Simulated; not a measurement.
AgBr (rock salt)

```
AgBr
1.0
    0.00000     2.89239     2.89239
    2.89239     0.00000     2.89239
    2.89239     2.89239     0.00000
Br Ag
1 1
Direct
  0.00000   0.00000   0.00000
  0.50000   0.50000   0.50000
```

The slice is a {110} plane (indices of the conventional cell) through the point (0.000, 0.000, 0.000) (fractional), spanned by u = [100] and v = [1 -1 -1] in vectors of this cell: u (4.09 Å) and v (5.78 Å, at 90° to u). It covers one period; positions are fractions (u, v).

Calculation: r2SCAN (plane waves to 500 eV, PAW, scalar-relativistic). k mesh 10×10×10. Near the nuclei the fields are pseudised (PAW); where an atom keeps semicore shells as valence, they peak there. AgBr was relaxed with its symmetry unable to fall.

Problem. What is the ELF at the density minimum of the shortest Br–Ag line in this plane (2.89 Å)?

Solution. 0.1.

Problem. What is the valence density on the shortest Br–Ag line in this plane (2.89 Å), at its minimum between the atoms?

Solution. 0.21 e/Å³.

Problem. Predict the map of the valence electron density on the slice.

Solution. 
```tsv
v \ u	0.00	0.10	0.20	0.30	0.40	0.50	0.60	0.70	0.80	0.90
0.86	0.0	-0.1	-0.5	-0.9	-1.4	-1.6	-1.4	-0.9	-0.5	-0.1
0.71	-0.6	-0.7	-1.0	-1.4	-1.6	-1.7	-1.6	-1.4	-1.0	-0.7
0.57	1.1	0.8	0.0	-0.8	-1.3	-1.4	-1.3	-0.8	0.0	0.8
0.43	1.1	0.8	0.0	-0.8	-1.3	-1.4	-1.3	-0.8	0.0	0.8
0.29	-0.6	-0.7	-1.0	-1.4	-1.6	-1.7	-1.6	-1.4	-1.0	-0.7
0.14	0.0	-0.1	-0.5	-0.9	-1.4	-1.6	-1.4	-0.9	-0.5	-0.1
0.00	-1.2	-0.1	0.0	-0.5	-1.1	-1.3	-1.1	-0.5	0.0	-0.1
```

Values: log₁₀ of the valence density in e/Å³. The scale is logarithmic, as a density can span decades between atoms and voids.
